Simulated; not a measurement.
BaSi$_{2}$:
Space group P-3m1 (No. 164); a = 4.0706 Å, b = 4.0706 Å, c = 5.3367 Å, α = 90.00°, β = 90.00°, γ = 120.00°

```tsv
atom	site	symmetry	x	y	z
Ba	1a	-3m.	0.0000	0.0000	0.0000
Si	2d	3m.	0.3333	0.6667	0.4361
```

Relaxed at zero pressure with plane-wave PAW PBE.

**Question.** The volume is raised by 9 % and shape and atoms relax at that volume. What pressure results, and how do the axes share the change?

**Answer.** -3.5 GPa; a 2.3 %, b 2.3 %, c 4.2 %; the energy rises by 27 meV/atom.

**Question.** Give the new structure.

**Answer.** 
Space group P-3m1 (No. 164); a = 4.1635 Å, b = 4.1635 Å, c = 5.5602 Å, α = 90.00°, β = 90.00°, γ = 120.00°

```
atom  site  symmetry       x       y       z
----  ----  --------  ------  ------  ------
Ba      1a      -3m.  0.0000  0.0000  0.0000
Si      2d       3m.  0.3333  0.6667  0.4313
```

The phase is kept; no other phase was compared at this pressure.

The first step of the workflow began from a Materials Project structure, measured or hypothetical; the Crystallography Open Database copy checked does not list it. COD files the formula under space group No. 62, 191, so this cell is another polymorph or a model. Its standing as an ambient phase is unchecked. Symmetry was held in the PBE relaxation; whether a distortion lowers the energy is not shown. Spin–orbit coupling is left out wherever it is not named.

Potentials: the later of the program's two PAW sets.
